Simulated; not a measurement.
Consider the following.

Starting cell, YN (rock salt):

```xyz
4
Lattice="0.0000 4.8957 4.8957 2.4478 0.0000 2.4478 2.4478 2.4478 0.0000" Properties=species:S:1:pos:R:3 pbc="T T T"
N      0.0000     0.0000     0.0000
N      0.0000     2.4478     2.4478
Y      2.4478     2.4478     2.4478
Y      2.4478     4.8957     4.8957
```

The atoms are displaced by Q × the pattern below (from a DFPT mode at L = (0.5, 0.0, 0.0), largest move 1; Q in Å), at fixed cell. (q is in reciprocal vectors of the primitive cell; the cell shown is doubled to hold the pattern.)

```csv
atom,x,y,z
Y3,0.577,-0.577,-0.577
Y4,-0.577,0.577,0.577
```

Atoms not listed stay in place.

The numbers are results of r2SCAN (plane waves to 500 eV, PAW, scalar-relativistic), not measurements. k mesh 6×12×12 (Γ-centred), Fermi-Dirac smearing 0.05 eV. Energies are smeared free energies. YN is run without spin polarisation. YN was relaxed with its symmetry unable to fall. The zero of ΔE is the undisplaced structure.

The scan covers Q from -0.180 to 0.180 Å in 13 points.

Q: Which space group does the distorted structure have?

A: R-3m (No. 166), lowered from Fm-3m.

Q: What is the energy change at Q = 0.180 Å?

A: 1006 meV/cell.

Q: What harmonic wavenumber does the curvature at Q = 0 give?

A: 311 cm⁻¹.

(For displaced atoms, the force is minus the slope of the energy, and its curvature is a force constant, which sets phonon frequencies.)
